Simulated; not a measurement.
The cell is COD entry 1524619, as deposited and not checked against the literature; nothing was relaxed. It differs from other determinations.

An input for Cu3Pd: DFT, PBE, all-electron LAPW, scalar-relativistic.

```yaml
crystal:
  lattice:
    - [3.722, 0.0, 0.0]
    - [0.0, 3.722, 0.0]
    - [0.0, 0.0, 3.722]
  atoms:
    - { symbol: Cu, position: [0.0, 0.5, 0.5] }
    - { symbol: Cu, position: [0.5, 0.0, 0.5] }
    - { symbol: Cu, position: [0.5, 0.5, 0.0] }
    - { symbol: Pd, position: [0.0, 0.0, 0.0] }
kpoints:
  mp_grid: { grid: [9, 9, 9] }
  band_path:
    path:
      - [0.0, 0.0, 0.0]
      - [0.0, 0.5, 0.0]
      - [0.5, 0.5, 0.0]
      - [0.0, 0.0, 0.0]
      - [0.5, 0.5, 0.5]
      - [0.0, 0.5, 0.0]
      - [0.5, 0.5, 0.5]
      - [0.5, 0.5, 0.0]
    npoints: 8
scf:
  occupations: { method: fermi_dirac, width: 0.05 }
hamiltonian:
  xc: pbe
  pseudopotentials: { kind: all_electron, lapw: { basis_error: 0.001 } }
output:
  forces: true
  stress: true
  eigenvalues: true
  populations: true
  dos: { projected: true, de: 0.2, e_range: [-14, 8] }
```

Set-up and iterations as logged by the program (the results part is left out, to be predicted):

```
Cu: projections on atomic orbitals take those of the free atom 1s2 2s2 2p6 3s2 3p6 3d10 4s1, of charge +0.00 (hamiltonian.pseudopotentials.projection_atoms)
Pd: projections on atomic orbitals take those of the free atom 1s2 2s2 2p6 3s2 3p6 3d10 4s2 4p6 4d10, of charge +0.00 (hamiltonian.pseudopotentials.projection_atoms)
LAPW: plane waves up to 8.648 Å⁻¹, error target 1.0e-3 eV per atom; small_component_spin mean_spin; Cu in spheres of 1.296 Å, 19 of its electrons in bands, Dirac shells []; Pd in spheres of 1.336 Å, 28 of its electrons in bands, Dirac shells []
Engine: dft
Pseudopotentials: kind: all_electron
Pseudopotential: Cu, LAPW, valence charge 19, Koelling and Harmon's equation, gaussian nucleus
Pseudopotential: Pd, LAPW, valence charge 28, Koelling and Harmon's equation, gaussian nucleus
Functional definition: PBE
  parameter kappa = 0.804
  parameter beta = 0.06672455060314922
  exchange = pbe_x(kappa = kappa, mu = beta*pi^2/3)
  correlation = pbe_c(beta = beta)
Crystal: 4 atoms, lattice volume = 51.562 Å³
Basis set: ecut = 284.9175925956197 eV, 587 PW (Γ), exchange–correlation at level 2
Bands: 51, of which v1, the nominal top of the filled ones, is band 43 counted from 1 (42 counted from 0)
Symmetry: 48 space group operations
Space group: Pm-3m (ITA 221), of the structure as read, at distance tolerance 3.7e-5 Å
k-points: 35 of 729
Non-local potential: Cu, projectors of the file, none
Non-local potential: Pd, projectors of the file, none
Initial density: superposition of atomic densities (chi_scale 0.1, normalization cell, long waves kept (reshape's long-wave potential 0.00 eV rms))
Initial wavefunctions: plane waves of lowest kinetic energy (no species holds an atomic orbital)
Functional: x = pbe(κ = 0.804, μ = 0.2195149727645171), c = pbe(β = 0.06672455060314922)
iter 1 solved again at ethr=3.10e-3 eV; its pass at ethr=1.00e-1 eV (dr2=2.64e0 eV) is discarded
SCF iter   1: F=—  HF=-272413.574313 eV  |F-HF|=—  |Δ(HF+E_count)|=         —  Δρ=6.32e-2  dr2=2.64e0  ethr=3.10e-3  ⟨swp⟩=2.0  Hψ=12147  notcnv=0
iter 2 solved again at ethr=2.44e-4 eV; its pass at ethr=3.10e-3 eV (dr2=2.07e-1 eV) is discarded
SCF iter   2: F=—  HF=-272413.322324 eV  |F-HF|=—  |Δ(HF+E_count)|=   2.52e-1  Δρ=1.99e-2  dr2=2.07e-1  ethr=2.44e-4  ⟨swp⟩=2.0  Hψ=9133  notcnv=0
SCF iter   3: F=—  HF=-272410.043958 eV  |F-HF|=—  |Δ(HF+E_count)|=    3.28e0  Δρ=1.22e-2  dr2=5.44e-2  ethr=2.44e-4  ⟨swp⟩=3.0  Hψ=5954  notcnv=0
SCF iter   4: F=—  HF=-272409.993907 eV  |F-HF|=—  |Δ(HF+E_count)|=   5.01e-2  Δρ=1.22e-2  dr2=1.21e-1  ethr=6.40e-5  ⟨swp⟩=2.0  Hψ=5330  notcnv=0
SCF iter   5: F=—  HF=-272409.962780 eV  |F-HF|=—  |Δ(HF+E_count)|=   3.11e-2  Δρ=7.73e-3  dr2=4.72e-2  ethr=6.40e-5  ⟨swp⟩=2.0  Hψ=4988  notcnv=0
SCF iter   6: F=—  HF=-272409.956194 eV  |F-HF|=—  |Δ(HF+E_count)|=   6.59e-3  Δρ=3.45e-3  dr2=1.19e-2  ethr=5.55e-5  ⟨swp⟩=2.0  Hψ=5011  notcnv=0
SCF iter   7: F=—  HF=-272409.954643 eV  |F-HF|=—  |Δ(HF+E_count)|=   1.55e-3  Δρ=5.31e-4  dr2=1.54e-4  ethr=1.40e-5  ⟨swp⟩=2.0  Hψ=5163  notcnv=0
SCF iter   8: F=—  HF=-272409.954633 eV  |F-HF|=—  |Δ(HF+E_count)|=   9.65e-6  Δρ=1.75e-4  dr2=3.10e-5  ethr=1.81e-7  ⟨swp⟩=2.0  Hψ=5163  notcnv=0
SCF iter   9: F=—  HF=-272409.954632 eV  |F-HF|=—  |Δ(HF+E_count)|=   8.66e-7  Δρ=9.91e-5  dr2=1.37e-5  ethr=3.65e-8  ⟨swp⟩=2.0  Hψ=5163  notcnv=0
SCF iter  10: F=—  HF=-272409.954628 eV  |F-HF|=—  |Δ(HF+E_count)|=   3.70e-6  Δρ=1.94e-5  dr2=3.76e-7  ethr=1.61e-8  ⟨swp⟩=2.0  Hψ=5163  notcnv=0
SCF iter  11: F=-272409.954628 eV  HF=-272409.954628 eV  |F-HF|=3.10e-8  |Δ(HF+E_count)|=   1.55e-7  Δρ=7.85e-6  dr2=2.61e-8  ethr=4.42e-10  ⟨swp⟩=2.0  Hψ=5163  notcnv=0
```

Spin polarisation is left out, and whether a magnetic state lies lower isn't shown here.

Task: What pressure will this run report?

Result: -0.16 GPa (positive in compression).

Task: Is there a band gap?

Result: none: with an odd electron count and no spin polarisation the bands can't all be full, a metal in this set-up (spin order or a larger cell could open a gap).

Timing: the run behind this (4 atoms in its input) took 45 s of wall time on one thread (processor not recorded). The program was a development build.
